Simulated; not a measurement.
TiS$_{2}$:
```cif
data_S2Ti
_chemical_formula_sum 'Ti1 S2'
_space_group_name_H-M_alt 'P-3m1'
_space_group_IT_number 164
_space_group_name_Hall '-P 3 2"'
_cell_length_a 3.35072
_cell_length_b 3.35072
_cell_length_c 5.63748
_cell_angle_alpha 90.000
_cell_angle_beta 90.000
_cell_angle_gamma 120.000
loop_
_atom_site_label
_atom_site_type_symbol
_atom_site_symmetry_multiplicity
_atom_site_Wyckoff_symbol
_atom_site_fract_x
_atom_site_fract_y
_atom_site_fract_z
_atom_site_occupancy
Ti1 Ti 1 a 0.00000 0.00000 0.00000 1
S1 S 2 d 0.66667 0.33333 0.25272 1
```

Relaxed at zero pressure with PBEsol (plane waves, PAW).

Question: The volume is lowered by 9 % and shape and atoms relax at that volume. What pressure results, and how do the axes share the change?

Answer: 4.4 GPa; a -1.8 %, b -1.8 %, c -5.6 %; the energy rises by 19 meV/atom.

Question: Give the new structure.

Answer: 
Space group P-3m1 (No. 164); a = 3.290 Å, b = 3.290 Å, c = 5.322 Å, α = 90.00°, β = 90.00°, γ = 120.00°

```
atom  site  symmetry       x       y       z
----  ----  --------  ------  ------  ------
Ti      1a      -3m.  0.0000  0.0000  0.0000
S       2d       3m.  0.6667  0.3333  0.2698
```

The phase is kept; no other phase was compared at this pressure.

Symmetry was held in the PBEsol relaxation. The workflow began spin-polarised and lost its moments. A crystal of weakly bound layers computed without a dispersion correction: the cell and the soft elastic constants depend strongly on that.

Potentials: the earlier of the program's two PAW sets. The files were generated under PBE; for other functionals the program regenerates the frozen cores, and for LDA and PBEsol the local potential too.
